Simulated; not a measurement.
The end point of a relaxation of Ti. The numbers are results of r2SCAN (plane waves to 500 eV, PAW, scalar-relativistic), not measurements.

```xyz
2
Lattice="2.9363 0.0000 0.0000 -1.4682 2.5429 0.0000 0.0000 0.0000 4.6369" Properties=species:S:1:pos:R:3 pbc="T T T"
Ti     0.0000     1.6953     1.1592
Ti     1.4682     0.8476     3.4777
```

**Question.** Determine the symmetry and give the standard cell with its independent sites.

**Answer.** Space group P6₃/mmc (No. 194); a = b = 2.936 Å, c = 4.637 Å, α = β = 90.00°, γ = 120.00°

| atom | site | symmetry | x | y | z |
|---|---|---|---|---|---|
| Ti | 2c | -6m2 | 0.3333 | 0.6667 | 0.2500 |

This is the hcp (Mg type).

**Question.** Give the shortest distances between elements (the closest pairs, up to four, under 3.6 Å).

**Answer.** Ti–Ti 2.87 Å.

```json
{
 "volume_per_atom": "17.31 Å³",
 "band_gap": "no gap (metallic)",
 "Density of states at the Fermi level": "about 0.85 states/eV/atom (0.05 eV Fermi–Dirac broadening, 18×18×10 k-mesh)"
}
```

No spin polarisation in the result.

The run could not lose the symmetry of its start.

It was reached from a disturbed copy of a Im-3m (No. 229) cell (bcc (W type)), against which it lies -0.14 eV/atom.
